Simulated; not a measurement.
MnAl:
```xyz
2
Lattice="3.0265 0.0000 0.0000 0.0000 3.0265 0.0000 0.0000 0.0000 3.0265" Properties=species:S:1:pos:R:3 pbc="T T T"
Mn     1.5133     1.5133     1.5133
Al     0.0000     0.0000     0.0000
```
The run started spin-polarised and ended ferromagnetic.

Relaxed with r²SCAN. Special points in fractions of this cell's reciprocal vectors: Γ (0.000, 0.000, 0.000); X (0.000, 0.500, 0.000); M (0.500, 0.500, 0.000); R (0.500, 0.500, 0.500).

Problem. List the band energies nearest the Fermi level at these points for DFT-r²SCAN with PAW potentials.

Solution. In eV from the Fermi level; about four levels below and three above (degenerate sets whole), none deeper than 8.9 eV; points with the same levels are listed once.

```tsv
k	below	above
Γ ↑	-4.01 -4.01 -2.35 -2.35 -2.35	4.66 4.66 4.66
X ↑	-3.16 -3.16 -2.25 -1.05	7.70 9.28 9.28
M ↑	-3.08 -3.08 -2.95 -2.95 -1.54	1.49 2.05 10.67
R ↑	-5.02 -5.02 -5.02 -1.50 -1.50	1.77 1.77 1.77
Γ ↓	-1.51 -1.51	2.16 2.16 2.16
X ↓	-7.28 -6.52 -0.52	0.68 0.68 2.33
M ↓	-5.00 -3.16 -3.16 -1.94	1.15 1.15 2.46
R ↓	-3.04 -3.04 -3.04	2.19 2.19 2.19
```

Space group Pm-3m (CsCl type). The first step of the workflow began from a Materials Project structure, measured or hypothetical; the Crystallography Open Database copy checked does not list it. With Mn and Al taken as one species the cell has the higher symmetry Im-3m, so it may be an ordered model of a mixed-site phase. Whether it is the stable phase at ambient conditions was not checked. The r²SCAN relaxation kept the symmetry of its start; its stability against distortions is not shown here. Magnetic state: ferromagnetic, chosen from 4 collinear starts compared on coarse meshes (ties went to the first, and starts can fall back to one state), not a proven ground state. Other orbital occupations within this spin state were not tried. For itinerant 3d metals, meta-GGAs of the SCAN family and hybrids are commonly reported to give too large moments. Point labels follow the simple cubic cell of the run.

Potentials: the later of the program's two PAW sets.
